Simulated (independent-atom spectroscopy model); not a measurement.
WS₂: microprobe k-ratios

Material: WS₂, density 7.5 g/cm³ (nominal value). Simulated microprobe data: single-scattering Monte Carlo (8000 tracks, Dirac elastic cross sections, Joy-Luo stopping), k-ratios against notional pure-element standards, absorption on the way out, no fluorescence or Coster-Kronig feeding. H to Be give no line.

Input settings:

```yaml
task: "epma"
elements: ["W", "S"]
counts: [1, 2]
density: 7.5   # g/cm^3
beam_energy: 20.0   # keV
take_off_angle: 52.5   # deg
```

Beam 20 keV at normal incidence, take-off angle 52.5°.

```tsv
line	mass share (%)	k-ratio	k / mass fraction	escaping fraction	mean depth (nm)
W Lα	74.1	0.661	0.89	0.97	270
S Kα	25.9	0.168	0.65	0.49	370
```

Run: 0.74 s of CPU time on 1 thread of Intel(R) Xeon(R) Processor @ 2.60GHz (shared host), peak memory 0.87 GiB. The time includes the standards where they had not yet been cached.
